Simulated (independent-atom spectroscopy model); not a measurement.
# Ion backscattering of La₂Rh₂I

Material: La₂Rh₂I, density 7.074 g/cm³ (from a DFT-relaxed cell). Calculated for a thin film: kinematic factor at the mean atomic weight, Rutherford cross section in the laboratory frame with L'Ecuyer screening, area = atoms × cross section. Energy loss, isotope splitting and nuclear resonances are left out, resolution is ideal, and atoms about as light as the ion give no peak.

Input settings:

```yaml
task: "rbs"
elements: ["La", "Rh", "I"]
counts: [2, 2, 1]
density: 7.074   # g/cm^3
ion: "He"
ion_energy: 1.5   # MeV
scattering_angle: 170   # deg
```

Conditions: 1.5 MeV ⁴He ions, scattering angle 170°.

```
energy (keV)  assignment  relative intensity  kinematic factor  cross section (b/sr)
        1285          Rh                62.5            0.8569                  4.67
        1323           I                43.3            0.8823                  6.47
        1338          La               100.0            0.8919                  7.48
```
